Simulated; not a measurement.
In r²SCAN (plane waves, PAW), ZrO₂ in the orthorhombic phase (Pbca; Zr on 8c, O on 8c, O on 8c) relaxes to a = 5.552 Å, b = 9.985 Å, c = 5.779 Å. O on 8c has 3 nearest neighbours from 2.09 Å (trigonal planar). Against the elements it lies at -3.66 eV/atom, with no fitted shifts.

The Kohn–Sham gap is 4.37 eV (direct). The valence maximum lies at Γ and the conduction minimum at Γ. The screened hybrid HSE06 puts the gap at 5.44 eV. Gap from r²SCAN with spin–orbit coupling: 4.37 eV. Electrons at the band edge weigh 0.56, 1.1, 3.5 mₑ (principal values). The hole mass is 1.7, 1.7, 1.8 mₑ (principal values).

Bader charges are Zr +2.70, O -1.36 to -1.33 e.

A made-up cell: these elements were put on the sites of a structure type; the Crystallography Open Database copy checked does not list it. It is not the phase usual at ambient conditions (space group No. 14). The r²SCAN relaxation kept the symmetry of its start; whether a distortion lowers the energy is not shown. No spin polarisation was allowed. The references are the lowest solids computed at this level, not always the standard phases (solids in place of the gases). Spin–orbit coupling is left out wherever it is not named.

Potentials: the later of the program's two PAW sets.
